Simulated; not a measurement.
# Phonons of Ra₂NCl (space group R-3m, from a cell of Ba2NCl)

Computed with an electronic-structure code (plane waves, PAW, 600 eV cutoff): PBEsol, scalar-relativistic, no spin polarisation, Gaussian smearing of 0.05 eV. The datasets are the program's generated set soft_2.

```
CELL_PARAMETERS angstrom
2.08278 1.20249 7.82908
-2.08278 1.20249 7.82908
0.00000 -2.40498 7.82908
ATOMIC_POSITIONS crystal
Ra 0.23155 0.23155 0.23155
Ra 0.76845 0.76845 0.76845
Cl 0.00000 0.00000 0.00000
N 0.50000 0.50000 0.50000
```

This is a trial structure made by placing the elements on a prototype's sites, so it needn't be the stable form.

Force constants come from finite displacements in a 2×2×2 supercell (the unit cell's 6×6×6 k-mesh, folded to it); the long-range dipole term is included. Masses typed (u): Ra 226.0. Points in reciprocal vectors of this cell: Γ = (0.000, 0.000, 0.000), T = (0.500, 0.500, 0.500), H2 = (0.818, 0.182, 0.500), H0 = (0.500, -0.182, 0.182), L = (0.500, 0.000, 0.000), S0 = (0.341, -0.341, 0.000), S2 = (0.659, 0.000, 0.341), F = (0.500, 0.000, 0.500).

Frequencies at the named points (cm⁻¹, imaginary ones negative):
| point | ω (cm⁻¹) |
| --- | --- |
| Γ | 0 0 0 50 50 70 70 110 147 147 187 380 |
| T | 21 21 48 48 54 86 86 90 140 140 189 381 |
| H2 | 49 52 57 80 84 86 106 106 126 138 227 246 |
| H0 | 49 52 57 80 84 86 106 106 126 138 227 246 |
| L | 43 56 59 63 90 91 94 113 118 134 140 332 |
| S0 | 48 53 58 80 82 86 105 107 127 138 232 241 |
| S2 | 48 53 58 80 82 86 105 107 127 138 232 241 |
| F | 44 45 46 58 83 83 89 101 114 142 148 330 |

Task: Is the structure dynamically stable along this path, and where does the spectrum end?

Result: Yes: no branch is imaginary beyond numerical noise. The highest frequency is 381 cm⁻¹, at T. Points that don't fit the supercell are interpolated. At Γ the polar modes depend on the direction of approach; the table gives the limit along the path's first leg. The lowest branch at T is only 21 cm⁻¹, so the structure is close to an instability there.

Task: What does the harmonic approximation give for the vibrational free energy, entropy and heat capacity?

Result: Zero-point energy 21.0 meV/atom.
```tsv
T (K)	F_vib (meV/atom)	S (J/K per mole of atoms)	C_V (J/K per mole of atoms)
100	11.3	21.0	19.7
200	-18.9	36.0	23.2
300	-61.5	45.6	24.1
400	-112.6	52.6	24.5
500	-170.1	58.1	24.6
600	-232.7	62.6	24.7
700	-299.6	66.4	24.8
800	-370.1	69.7	24.8
900	-443.9	72.6	24.8
1000	-520.6	75.3	24.9
```

The highest mode, 381 cm⁻¹, is worth 550 K. At 300 K the heat capacity has reached 97 % of the classical limit 3R = 24.9 J/K per mole of atoms: a mode at k_BT already holds 92 % of its classical share, and one at 1.5 k_BT 83 %.

It took roughly 50 core-minutes on a shared host.

 Scalar-relativistic only: spin–orbit splittings of the heavy atoms' levels are missing.
